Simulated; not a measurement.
A run. Input:

Input:
```yaml
crystal:
  lattice:
    - [4.596024949, 0.0, 0.0]
    - [-2.2980124745, 3.9802743623, 0.0]
    - [0.0, 0.0, 7.161303]
  atoms:
    - { symbol: Sb, position: [0.3333333333, 0.6666666667, 0.2467] }
    - { symbol: Sb, position: [0.6666666667, 0.3333333333, 0.7533] }
    - { symbol: Mg, position: [0.0, 0.0, 0.0] }
    - { symbol: Mg, position: [0.3333333333, 0.6666666667, 0.647] }
    - { symbol: Mg, position: [0.6666666667, 0.3333333333, 0.353] }
kpoints:
  mp_grid: { grid: [6, 6, 4] }
hamiltonian:
  xc: r2scan
  pseudopotentials: { kind: paw }
scf:
  occupations: { method: gaussian, width: 0.05 }
relax:
  f_tol: 0.02
  max_steps: 150
  cell: {}
output: { eigenvalues: true }
```

Output (shortened):

```
Pseudopotential: Sb, paw, valence charge 15
Pseudopotential: Mg, paw, valence charge 10
Functional definition: r2SCAN
Crystal: 5 atoms, lattice volume = 131.005 Å³
Basis set: ecut = 500 eV, 3357 PW (Γ), exchange–correlation on 144×144×216 points (64 copies of the dense FFT grid, shifted against one another)
Bands: 36, of which v1, the nominal top of the filled ones, is band 30 counted from 1 (29 counted from 0)
Symmetry: 12 space group operations
Space group: P-3m1 (ITA 164), of the structure as read, at distance tolerance 5.1e-5 Å
k-points: 24 of 144
SCF iter   1: F=—  HF=-18779.750138 eV  |F-HF|=—  |Δ(HF+E_count)|=         —  Δρ=5.98e-3  dr2=2.22e-2  dr2_τ=7.03e-3  ethr=1.77e-3  ⟨swp⟩=8.2  Hψ=3820  notcnv=0  defer=1
preconditioner: auto → Resta (q_TF=auto, 2.395 Å⁻¹)
SCF iter   2: F=—  HF=-18779.814334 eV  |F-HF|=—  |Δ(HF+E_count)|=   6.42e-2  Δρ=2.91e-3  dr2=9.59e-3  dr2_τ=1.33e-4  ethr=3.69e-5  ⟨swp⟩=2.0  Hψ=1883  notcnv=0  defer=38
SCF iter   3: F=—  HF=-18779.816089 eV  |F-HF|=—  |Δ(HF+E_count)|=   1.76e-3  Δρ=7.78e-4  dr2=1.15e-3  dr2_τ=2.78e-5  ethr=1.60e-5  ⟨swp⟩=3.0  Hψ=1435  notcnv=0  defer=38
SCF iter   4: F=—  HF=-18779.816347 eV  |F-HF|=—  |Δ(HF+E_count)|=   2.58e-4  Δρ=1.63e-4  dr2=6.56e-5  dr2_τ=6.12e-7  ethr=1.91e-6  ⟨swp⟩=2.0  Hψ=1011  notcnv=0  defer=38
SCF iter   5: F=—  HF=-18779.816368 eV  |F-HF|=—  |Δ(HF+E_count)|=   2.10e-5  Δρ=4.77e-5  dr2=6.36e-6  dr2_τ=1.60e-7  ethr=1.09e-7  ⟨swp⟩=2.0  Hψ=1018  notcnv=0  defer=38
SCF iter   6: F=—  HF=-18779.816369 eV  |F-HF|=—  |Δ(HF+E_count)|=   9.19e-7  Δρ=1.46e-5  dr2=3.63e-7  dr2_τ=1.89e-8  ethr=1.06e-8  ⟨swp⟩=2.0  Hψ=1474  notcnv=0  defer=38
SCF iter   7: F=-18779.816369 eV  HF=-18779.816369 eV  |F-HF|=1.83e-8  |Δ(HF+E_count)|=   1.55e-7  Δρ=5.33e-6  dr2=5.74e-8  dr2_τ=1.34e-9  ethr=1.67e-10  ⟨swp⟩=10.7  Hψ=4191  notcnv=0
SCF 1 converged in 7 iterations: F = -18779.816369 eV  dr2 = 5.74e-8
relax step   1: F+E_penalty+E_count = -18779.81636948 eV  Δ(F+E_penalty+E_count) = +0.000e0 eV  max|allowed force component| = 7.884e-1 eV/Å  Δτ_max = 0.0000 Å  P = +0.885 GPa  Ω = 131.005 Å³  (7 SCF iters, dr2 threshold 1.00e-7 eV, accepted)
Crystal: 5 atoms, lattice volume = 131.650 Å³
iter 1 solved again at ethr=6.25e-5 eV; its pass at ethr=3.10e-3 eV (dr2=3.75e-2 eV) is discarded
SCF iter   1: F=—  HF=-18779.196214 eV  |F-HF|=—  |Δ(HF+E_count)|=         —  Δρ=6.54e-3  dr2=3.88e-2  dr2_τ=1.08e0  ethr=6.25e-5  ⟨swp⟩=1.4  Hψ=4160  notcnv=0
preconditioner: auto → Resta (q_TF=auto, 2.393 Å⁻¹)
SCF iter   2: F=—  HF=-18779.897889 eV  |F-HF|=—  |Δ(HF+E_count)|=   7.02e-1  Δρ=5.21e-3  dr2=2.39e-2  dr2_τ=6.29e-4  ethr=6.25e-5  ⟨swp⟩=3.8  Hψ=1808  notcnv=0  defer=1
SCF iter   3: F=—  HF=-18779.898969 eV  |F-HF|=—  |Δ(HF+E_count)|=   1.08e-3  Δρ=2.40e-3  dr2=5.21e-3  dr2_τ=1.03e-4  ethr=3.98e-5  ⟨swp⟩=2.9  Hψ=1357  notcnv=0
SCF iter   4: F=—  HF=-18779.899606 eV  |F-HF|=—  |Δ(HF+E_count)|=   6.37e-4  Δρ=2.16e-4  dr2=1.20e-4  dr2_τ=1.16e-5  ethr=8.68e-6  ⟨swp⟩=2.0  Hψ=998  notcnv=0
SCF iter   5: F=—  HF=-18779.899626 eV  |F-HF|=—  |Δ(HF+E_count)|=   1.96e-5  Δρ=1.04e-4  dr2=2.15e-5  dr2_τ=3.41e-7  ethr=2.00e-7  ⟨swp⟩=2.0  Hψ=1294  notcnv=0
SCF iter   6: F=—  HF=-18779.899631 eV  |F-HF|=—  |Δ(HF+E_count)|=   5.03e-6  Δρ=2.98e-5  dr2=2.12e-6  dr2_τ=1.71e-8  ethr=3.58e-8  ⟨swp⟩=3.0  Hψ=1422  notcnv=0
SCF iter   7: F=-18779.899631 eV  HF=-18779.899631 eV  |F-HF|=5.57e-8  |Δ(HF+E_count)|=   5.76e-8  Δρ=1.20e-5  dr2=2.68e-7  dr2_τ=3.27e-9  ethr=8.33e-10  ⟨swp⟩=7.4  Hψ=3844  notcnv=0
SCF 2 converged in 7 iterations: F = -18779.899631 eV  dr2 = 2.68e-7
relax step   2: F+E_penalty+E_count = -18779.89963101 eV  Δ(F+E_penalty+E_count) = -8.326e-2 eV  max|allowed force component| = 4.535e-1 eV/Å  Δτ_max = 0.1952 Å  P = -0.591 GPa  Ω = 131.650 Å³  energy of the carried Pulay correction = -6.820e-5 eV  (7 SCF …
Crystal: 5 atoms, lattice volume = 131.293 Å³
Basis set: ecut = 500 eV, 3381 PW (Γ), exchange–correlation on 144×144×216 points (64 copies of the dense FFT grid, shifted against one another)
iter 1 solved again at ethr=2.73e-5 eV; its pass at ethr=3.10e-3 eV (dr2=1.64e-2 eV) is discarded
SCF iter   1: F=—  HF=-18779.782481 eV  |F-HF|=—  |Δ(HF+E_count)|=         —  Δρ=3.70e-3  dr2=1.62e-2  dr2_τ=1.59e-1  ethr=2.73e-5  ⟨swp⟩=1.5  Hψ=4960  notcnv=0
preconditioner: auto → Resta (q_TF=auto, 2.394 Å⁻¹)
SCF iter   2: F=—  HF=-18779.938113 eV  |F-HF|=—  |Δ(HF+E_count)|=   1.56e-1  Δρ=2.41e-3  dr2=4.40e-3  dr2_τ=2.21e-4  ethr=2.71e-5  ⟨swp⟩=2.8  Hψ=1809  notcnv=0
SCF iter   3: F=—  HF=-18779.939081 eV  |F-HF|=—  |Δ(HF+E_count)|=   9.69e-4  Δρ=1.02e-3  dr2=9.62e-4  dr2_τ=2.80e-5  ethr=7.33e-6  ⟨swp⟩=2.2  Hψ=1564  notcnv=0
SCF iter   4: F=—  HF=-18779.939580 eV  |F-HF|=—  |Δ(HF+E_count)|=   4.99e-4  Δρ=1.39e-4  dr2=4.16e-5  dr2_τ=7.07e-7  ethr=1.60e-6  ⟨swp⟩=2.0  Hψ=1560  notcnv=0
SCF iter   5: F=—  HF=-18779.939601 eV  |F-HF|=—  |Δ(HF+E_count)|=   2.05e-5  Δρ=4.24e-5  dr2=4.13e-6  dr2_τ=7.94e-8  ethr=6.93e-8  ⟨swp⟩=2.0  Hψ=1056  notcnv=0
SCF iter   6: F=-18779.939603 eV  HF=-18779.939603 eV  |F-HF|=6.08e-8  |Δ(HF+E_count)|=   2.60e-6  Δρ=1.17e-5  dr2=1.92e-7  dr2_τ=5.86e-9  ethr=8.33e-10  ⟨swp⟩=5.0  Hψ=4446  notcnv=0
SCF 3 converged in 6 iterations: F = -18779.939603 eV  dr2 = 1.92e-7
relax step   3: F+E_penalty+E_count = -18779.93960346 eV  Δ(F+E_penalty+E_count) = -3.997e-2 eV  max|allowed force component| = 3.342e-2 eV/Å  Δτ_max = 0.0638 Å  P = -0.137 GPa  Ω = 131.293 Å³  energy of the carried Pulay correction = -3.047e-5 eV  (6 SCF …
Crystal: 5 atoms, lattice volume = 131.043 Å³
iter 1 solved again at ethr=1.41e-6 eV; its pass at ethr=3.10e-3 eV (dr2=8.47e-4 eV) is discarded
SCF iter   1: F=—  HF=-18779.936283 eV  |F-HF|=—  |Δ(HF+E_count)|=         —  Δρ=1.02e-3  dr2=8.41e-4  dr2_τ=4.98e-3  ethr=1.41e-6  ⟨swp⟩=2.6  Hψ=4923  notcnv=0
preconditioner: auto → Resta (q_TF=auto, 2.395 Å⁻¹)
SCF iter   2: F=—  HF=-18779.941903 eV  |F-HF|=—  |Δ(HF+E_count)|=   5.62e-3  Δρ=6.09e-4  dr2=2.71e-4  dr2_τ=1.42e-5  ethr=1.40e-6  ⟨swp⟩=2.0  Hψ=1659  notcnv=0
SCF iter   3: F=—  HF=-18779.942023 eV  |F-HF|=—  |Δ(HF+E_count)|=   1.21e-4  Δρ=1.24e-4  dr2=2.54e-5  dr2_τ=8.83e-7  ethr=4.52e-7  ⟨swp⟩=2.0  Hψ=1557  notcnv=0
SCF iter   4: F=—  HF=-18779.942043 eV  |F-HF|=—  |Δ(HF+E_count)|=   2.00e-5  Δρ=3.48e-5  dr2=1.75e-6  dr2_τ=2.31e-8  ethr=4.24e-8  ⟨swp⟩=2.0  Hψ=1560  notcnv=0
SCF iter   5: F=-18779.942045 eV  HF=-18779.942045 eV  |F-HF|=5.32e-8  |Δ(HF+E_count)|=   1.73e-6  Δρ=9.26e-6  dr2=1.15e-7  dr2_τ=4.56e-9  ethr=8.33e-10  ⟨swp⟩=7.1  Hψ=3879  notcnv=0
SCF 4 converged in 5 iterations: F = -18779.942045 eV  dr2 = 1.15e-7
relax step   4: F+E_penalty+E_count = -18779.94204526 eV  Δ(F+E_penalty+E_count) = -2.442e-3 eV  max|allowed force component| = 1.977e-2 eV/Å  Δτ_max = 0.0179 Å  P = -0.027 GPa  Ω = 131.043 Å³  energy of the carried Pulay correction = -4.072e-6 eV  (5 SCF …
Crystal: 5 atoms, lattice volume = 131.043 Å³
iter 1 solved again at ethr=2.78e-7 eV; its pass at ethr=3.10e-3 eV (dr2=1.67e-4 eV) is discarded
SCF iter   1: F=—  HF=-18779.942045 eV  |F-HF|=—  |Δ(HF+E_count)|=         —  Δρ=1.18e-5  dr2=1.25e-7  dr2_τ=5.51e-8  ethr=2.78e-7  ⟨swp⟩=3.5  Hψ=6137  notcnv=0
preconditioner: auto → Resta (q_TF=auto, 2.395 Å⁻¹)
SCF iter   2: F=—  HF=-18779.942047 eV  |F-HF|=—  |Δ(HF+E_count)|=   1.74e-6  Δρ=6.49e-6  dr2=4.95e-8  dr2_τ=1.15e-9  ethr=2.08e-10  ⟨swp⟩=2.9  Hψ=1690  notcnv=0
SCF iter   3: F=—  HF=-18779.942047 eV  |F-HF|=—  |Δ(HF+E_count)|=   8.25e-8  Δρ=2.23e-6  dr2=9.39e-9  dr2_τ=1.68e-10  ethr=8.24e-11  ⟨swp⟩=2.0  Hψ=1056  notcnv=0
SCF iter   4: F=—  HF=-18779.942047 eV  |F-HF|=—  |Δ(HF+E_count)|=   8.27e-9  Δρ=6.41e-7  dr2=3.40e-10  dr2_τ=1.85e-11  ethr=1.57e-11  ⟨swp⟩=2.0  Hψ=1056  notcnv=0
SCF iter   5: F=-18779.942047 eV  HF=-18779.942047 eV  |F-HF|=1.46e-11  |Δ(HF+E_count)|=  6.55e-10  Δρ=9.77e-8  dr2=1.08e-11  dr2_τ=4.49e-13  ethr=1.00e-12  ⟨swp⟩=7.0  Hψ=3889  notcnv=0
SCF 5 converged in 5 iterations: F = -18779.942047 eV  dr2 = 1.08e-11
relax step   5: F+E_penalty+E_count = -18779.94204702 eV  Δ(F+E_penalty+E_count) = -1.758e-6 eV  max|allowed force component| = 1.988e-2 eV/Å  Δτ_max = 0.0000 Å  P = -0.027 GPa  Ω = 131.043 Å³  stress off target by 3.30e-2 GPa  SCF on the basis re-selected at …
basis re-selected at this cell: Δ(F+E_penalty+E_count) = -1.758e-6 eV, ΔP =  0.000 GPa vs the last step
the relaxation is at rest under the 12 symmetry operations that the run kept from its start: a minimum is not shown …
SCF converged after 5 iterations
Stability not checked: this state was not tested for a lower state beside it, because too few of the mixer's solves of this state at the end of the SCF gave a …
Free energy (F): -18779.942047 eV
Harris-Foulkes:  -18779.942047 eV  (|F-HF|=1.46e-11)
Internal energy: -18779.942047 eV  (E = F + TS)
E sigma→0 (E₀):  -18779.942047 eV
Fermi energy:    7.508862 eV
--- Per-component energies (eV) ---
  E_band       = -1493.377081
  E_kinetic    = 640.577849
  E_local      = -8318.371251  (includes V_loc(G=0)·N_el)
  E_nonlocal   = 1015.595122
  E_hartree    = 3311.891870
  E_xc         = -336.229983
  E_vxc        = -323.454888  (∫ρ·V_xc dr)
  E_paw        = -10097.350603  (= ΣΔE_a)
  E_vpaw       = -1152.838745  (= ΣTr[D̂ρ^β])
  E_aug_tail   = -0.000006  (compensation charges beyond the density's cutoff)
  E_vtau       = 21.331111  (kinetic-family band-sum trace: ∫τ·v_τ [+ j·A + Jᵃ·Aᵃ] dr)
  E_ewald      = -4996.988496
  E_core_change = 0.933449  (= ΣΔE_core)
  E_smearing   =  0.000000  (= −TS)
  E_closure    = 0.000000  (closes the sum)
  Σ components = -18779.942047   (vs F -18779.942047, Δ=0.00e0)
  [band-id]    e_kinetic+e_local+e_nonlocal+2·e_hartree+e_vxc+e_vpaw+e_augmentation_tail+e_vtau = -1493.377066   (vs E_band -1493.377081, Δ=1.48e-5)
--- Forces (eV/Å), atoms counted from 1 ---
  atom   1  Sb     0.00000000     0.00000000    -0.01988221
  atom   2  Sb     0.00000000     0.00000000     0.01988221
  atom   3  Mg     0.00000000     0.00000000     0.00000000
  atom   4  Mg     0.00000000     0.00000000    -0.01881067
  atom   5  Mg     0.00000000     0.00000000     0.01881067
  max |Σ_I F_I| component: 9.25e-18 eV/Å
--- Stress (GPa, compression-positive) ---
       -0.033043       0.000000       0.000000
        0.000000      -0.033043       0.000000
        0.000000       0.000000      -0.015305
  P = ⅓ Tr σ = -0.0271 GPa (-0.271 kbar)
--- Band table (eV; the first three rows and the last of 24) ---
  k-point 0: bands = ["-72.8426", "-72.0157", "-72.0147", "-37.9410", "-37.9339", "-37.9339", "-37.1179", "-37.1177", "-37.1177", "-37.1124", "-37.1124", "-37.1123", "-21.6405", "-21.6405", "-21.6402", "-21.6402", "-21.6329", "-21.6328", "-21.6160", …
  k-point 1: bands = ["-72.8426", "-72.0157", "-72.0147", "-37.9410", "-37.9339", "-37.9339", "-37.1179", "-37.1177", "-37.1177", "-37.1124", "-37.1124", "-37.1123", "-21.6408", "-21.6408", "-21.6399", "-21.6399", "-21.6329", "-21.6328", "-21.6160", …
  k-point 2: bands = ["-72.8426", "-72.0157", "-72.0147", "-37.9410", "-37.9339", "-37.9339", "-37.1179", "-37.1177", "-37.1177", "-37.1125", "-37.1125", "-37.1123", "-21.6409", "-21.6409", "-21.6397", "-21.6397", "-21.6329", "-21.6328", "-21.6160", …
  k-point 23: bands = ["-72.8426", "-72.0152", "-72.0152", "-37.9410", "-37.9341", "-37.9341", "-37.1188", "-37.1188", "-37.1186", "-37.1118", "-37.1115", "-37.1115", "-21.6408", "-21.6404", "-21.6404", "-21.6392", "-21.6311", "-21.6311", "-21.6150", …
--- Relaxed structure (4 steps of the walk, 4 accepted, 1 SCFs on fresh bases) ---
  F+E_penalty+E_count = -18779.94204702 eV   max|allowed force component| = 1.988e-2 eV/Å   (the final SCF, on the basis selected at the relaxed cell)
  cell:  # Å, volume = 131.0433 Å³
    - [4.5717201102810625, 0.0, 0.0]
    - [-2.2858600551405313, 3.9592257544955958, 0.0]
    - [0.0, 0.0, 7.239772464380046]
  atoms:
    - { symbol: Sb, position: [0.33333333333333326, 0.6666666666666665, 0.22925574688230607] }
    - { symbol: Sb, position: [0.6666666666666665, 0.33333333333333326, 0.7707442531176937] }
    - { symbol: Mg, position: [0.0, 0.0, 1.162731514738124e-18] }
    - { symbol: Mg, position: [0.33333333333333326, 0.6666666666666665, 0.6344833400284199] }
    - { symbol: Mg, position: [0.6666666666666665, 0.33333333333333326, 0.36551665997158] }
```

Cost: about 40 core-seconds (a rough figure) on shared cores.

The r²SCAN relaxation kept the symmetry of its start. Scalar-relativistic: spin–orbit coupling is off unless named, which matters more the heavier the elements.

Potentials: the later of the program's two PAW sets.

The program is a plane-wave DFT code.
